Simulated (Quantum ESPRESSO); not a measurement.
Field gradients of CsLiMoO₄ from PBE PAW (JTH datasets; density from pw.x of a modified build of Quantum ESPRESSO, gradients reconstructed from it by a script). The input of pw.x:

```
&CONTROL
  calculation = 'scf'
  prefix = 'x'
  pseudo_dir = './pseudo'
  outdir = './out'
  tprnfor = .true.
/
&SYSTEM
  ibrav = 0
  nat = 7
  ntyp = 4
  ecutwfc = 45
  ecutrho = 180
  occupations = 'fixed'
  nbnd = 29
/
&ELECTRONS
  conv_thr = 1e-11
/
ATOMIC_SPECIES
Cs 132.905 Cs.GGA_PBE-JTH.UPF
Li 6.940 Li.GGA_PBE-JTH.UPF
Mo 95.950 Mo.GGA_PBE-JTH.UPF
O 15.999 O.GGA_PBE-JTH.UPF
CELL_PARAMETERS angstrom
    0.000000000000     4.196030000000     4.196030000000
    4.196030000000     0.000000000000     4.196030000000
    4.196030000000     4.196030000000     0.000000000000
ATOMIC_POSITIONS crystal
Cs     0.750000000000     0.750000000000     0.750000000000
Li     0.500000000000     0.500000000000     0.500000000000
Mo     0.250000000000     0.250000000000     0.250000000000
O      0.886370000000     0.371210000000     0.371210000000
O      0.371210000000     0.371210000000     0.886370000000
O      0.371210000000     0.886370000000     0.371210000000
O      0.371210000000     0.371210000000     0.371210000000
K_POINTS automatic
5 5 5 0 0 0
```
The geometry is a computed Materials Project entry, not a measured one. It is CsLiMoO4 in F-43m; whether this form has been observed was not checked. Stability against distortions was not tested. Forces on the atoms reach 0.19 eV/Å at this level. The run has no spin polarisation.

Vzz is the sum of three terms, each taken along its main axis: the smooth valence density, the ions (nucleus and frozen core) with the augmentation charges of all other spheres, and the all-electron minus smooth density in the atom's own sphere. The split hangs on the datasets.  Cores are frozen. Against all-electron runs on small test molecules, this scheme's |Vzz| missed by −2 to +6 % on O.

```tsv
site	smooth valence density	ions and other spheres	own sphere	Vzz (a.u.)
O (atoms 4, 5, 6, 7)	-0.625	0.682	[?]	[?]
```

### Question
What belongs in the gaps?

### Answer

- O (atoms 4, 5, 6, 7), own sphere: 0.022
- O (atoms 4, 5, 6, 7), Vzz (a.u.): 0.079
